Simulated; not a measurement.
Input:

Input:
```yaml
crystal:
  lattice:
    - [2.1641878689, 1.2494944487, 3.7994042757]
    - [-2.1641878689, 1.2494944487, 3.7994042757]
    - [0.0, -2.4989888974, 3.7994042757]
  atoms:
    - { symbol: Sb, position: [0.2326837544, 0.2326837544, 0.2326837544] }
    - { symbol: Sb, position: [0.7673162456, 0.7673162456, 0.7673162456] }
kpoints:
  mp_grid: { grid: [12, 12, 12] }
  band_path:
    path:
      - [[0.0, 0.0, 0.0], [0.5, 0.5, 0.5], [0.7612314866, 0.2387685134, 0.5]]  # Γ-T-H_2
      - [[0.5, -0.2387685134, 0.2387685134], [0.5, 0.0, 0.0], [0.0, 0.0, 0.0], [0.3693842567, -0.3693842567, 0.0]]  # H_0-L-Γ-S_0
      - [[0.6306157433, 0.0, 0.3693842567], [0.5, 0.0, 0.5], [0.0, 0.0, 0.0]]  # S_2-F-Γ
    npoints: 16
hamiltonian:
  xc: r2scan
  dispersion: d4
  pseudopotentials: { kind: paw }
scf:
  n_extra_bands: 8
  convergence: { dr2_threshold: 0.0000000001 }
  occupations: { method: gaussian, width: 0.05 }
checkpoint: { write: metal.run }
output:
  forces: true
  stress: true
  eigenvalues: true
  cutoff_correction: 700 eV
  dos:
    e_range: [-15.0, 12.0]
    de: 0.05
    nscf_kmesh: { grid: [17, 17, 17] }
    projected: { site_lists: { cell: [Sb] } }
```

Output (shortened):

```
Pseudopotential: Sb, paw, valence charge 15
Functional definition: r2SCAN
Crystal: 2 atoms, lattice volume = 61.645 Å³
Basis set: ecut = 500 eV, 1567 PW (Γ), exchange–correlation on 144×144×144 points (64 copies of the dense FFT grid, shifted against one another)
Bands: 23, of which v1, the nominal top of the filled ones, is band 15 counted from 1 (14 counted from 0)
Symmetry: 12 space group operations
Space group: R-3m (ITA 166), of the structure as read, at distance tolerance 4.0e-5 Å
k-points: 189 of 1728
SCF iter   1: F=—  HF=-12998.570788 eV  |F-HF|=—  |Δ(HF+E_count)|=         —  Δρ=5.15e-3  dr2=9.46e-3  dr2_τ=1.56e-3  ethr=1.77e-3  ⟨swp⟩=7.5  Hψ=24791  notcnv=0  defer=103
preconditioner: auto → none
SCF iter   2: F=—  HF=-12998.581916 eV  |F-HF|=—  |Δ(HF+E_count)|=   1.11e-2  Δρ=2.35e-3  dr2=1.42e-3  dr2_τ=6.56e-5  ethr=3.15e-5  ⟨swp⟩=2.2  Hψ=9074  notcnv=0  defer=568
SCF iter   3: F=—  HF=-12998.582861 eV  |F-HF|=—  |Δ(HF+E_count)|=   9.45e-4  Δρ=8.53e-4  dr2=2.41e-4  dr2_τ=1.72e-5  ethr=4.73e-6  ⟨swp⟩=2.5  Hψ=5873  notcnv=0  defer=568
SCF iter   4: F=—  HF=-12998.582964 eV  |F-HF|=—  |Δ(HF+E_count)|=   1.03e-4  Δρ=7.08e-5  dr2=2.39e-6  dr2_τ=2.71e-7  ethr=8.04e-7  ⟨swp⟩=2.7  Hψ=6359  notcnv=0  defer=568
SCF iter   5: F=—  HF=-12998.582963 eV  |F-HF|=—  |Δ(HF+E_count)|=   4.42e-7  Δρ=2.34e-5  dr2=2.22e-7  dr2_τ=4.97e-9  ethr=7.95e-9  ⟨swp⟩=2.0  Hψ=6617  notcnv=0  defer=568
SCF iter   6: F=—  HF=-12998.582964 eV  |F-HF|=—  |Δ(HF+E_count)|=   2.49e-7  Δρ=5.69e-6  dr2=1.38e-8  dr2_τ=5.24e-10  ethr=7.41e-10  ⟨swp⟩=3.0  Hψ=6635  notcnv=0  defer=568
SCF iter   7: F=—  HF=-12998.582964 eV  |F-HF|=—  |Δ(HF+E_count)|=   2.28e-8  Δρ=1.65e-6  dr2=1.03e-9  dr2_τ=2.46e-11  ethr=4.61e-11  ⟨swp⟩=3.0  Hψ=6712  notcnv=0  defer=568
SCF iter   8: F=-12998.582964 eV  HF=-12998.582964 eV  |F-HF|=3.64e-12  |Δ(HF+E_count)|=  6.77e-10  Δρ=8.73e-8  dr2=4.59e-12  dr2_τ=6.93e-14  ethr=1.00e-12  ⟨swp⟩=11.1  Hψ=22965  notcnv=0
SCF 1 converged in 8 iterations: F = -12998.582964 eV  dr2 = 4.59e-12
NSCF: frozen V_eff on 115 k-points
NSCF: frozen V_eff on 489 k-points
SCF converged after 8 iterations
Free energy (F): -12998.582964 eV
Harris-Foulkes:  -12998.582964 eV  (|F-HF|=3.64e-12)
Internal energy: -12998.582794 eV  (E = F + TS)
E sigma→0 (E₀):  -12998.582879 eV
Entropy (-TS):   -0.000170 eV (-0.085 meV/atom)
Estimated correction to a cutoff of 700 eV: -0.000583 eV
Fermi energy:    9.822945 eV
--- Per-component energies (eV) ---
  E_band       = -368.042880
  E_kinetic    = 412.029513
  E_local      = -3230.430333  (includes V_loc(G=0)·N_el)
  E_nonlocal   = 725.881183
  E_hartree    = 1464.420947
  E_xc         = -254.306028
  E_vxc        = -205.004210  (∫ρ·V_xc dr)
  E_paw        = -9203.676196  (= ΣΔE_a)
  E_vpaw       = -1013.198761  (= ΣTr[D̂ρ^β])
  E_aug_tail   = -0.000001  (compensation charges beyond the density's cutoff)
  E_vtau       = 13.837822  (kinetic-family band-sum trace: ∫τ·v_τ [+ j·A + Jᵃ·Aᵃ] dr)
  E_ewald      = -2913.179767
  E_disp       = -0.334185  (pairwise vdW)
  E_core_change = 1.012074  (= ΣΔE_core)
  E_smearing   = -0.000170  (= −TS)
  E_closure    =  0.000000  (closes the sum)
  Σ components = -12998.582964   (vs F -12998.582964, Δ=0.00e0)
  [band-id]    e_kinetic+e_local+e_nonlocal+2·e_hartree+e_vxc+e_vpaw+e_augmentation_tail+e_vtau = -368.042894   (vs E_band -368.042880, Δ=-1.35e-5)
--- Forces (eV/Å), atoms counted from 1 ---
  atom   1  Sb     0.00000000     0.00000000    -0.00080675
  atom   2  Sb     0.00000000     0.00000000     0.00080675
  max |Σ_I F_I| component: 9.25e-18 eV/Å
--- Stress (GPa, compression-positive) ---
       -0.007665       0.000000       0.000000
        0.000000      -0.007665       0.000000
        0.000000       0.000000      -0.004987
  P = ⅓ Tr σ = -0.0068 GPa (-0.068 kbar)
--- Band table (eV; the first three rows and the last of 189) ---
  k-point 0: bands = ["-20.5672", "-20.5672", "-20.4755", "-20.4755", "-20.4444", "-20.3557", "-20.3557", "-20.3466", "-20.2732", "-20.2732", "-3.4546", "4.8288", "7.5008", "7.7718", "7.7718", "11.8235", "12.4797", "12.4797", "15.2713", "15.2713", "15.4630", …
  k-point 1: bands = ["-20.5644", "-20.5631", "-20.4741", "-20.4731", "-20.4428", "-20.3576", "-20.3569", "-20.3486", "-20.2772", "-20.2762", "-3.3749", "4.4485", "7.5362", "7.7503", "7.9204", "11.8140", "12.2851", "12.3025", "14.8986", "15.2559", "15.2662", …
  k-point 2: bands = ["-20.5566", "-20.5511", "-20.4702", "-20.4660", "-20.4377", "-20.3632", "-20.3609", "-20.3539", "-20.2887", "-20.2847", "-3.1370", "3.5700", "7.5408", "7.6984", "8.2661", "11.5834", "11.8313", "11.8382", "14.6739", "15.2197", "15.5432", …
  k-point 188: bands = ["-20.5196", "-20.5196", "-20.4580", "-20.4580", "-20.4253", "-20.3679", "-20.3679", "-20.3638", "-20.3259", "-20.3259", "-1.9291", "0.4980", "8.2731", "8.2731", "9.4074", "9.9040", "9.9040", "11.0176", "17.1808", "18.9465", "18.9465", …
```

Cost: very roughly 90 core-seconds on shared cores.

Symmetry was held in the r²SCAN+D4 relaxation. Scalar-relativistic: spin–orbit coupling is off unless named, which matters more the heavier the elements.

Potentials: the later of the program's two PAW sets.

The program is a plane-wave DFT code.
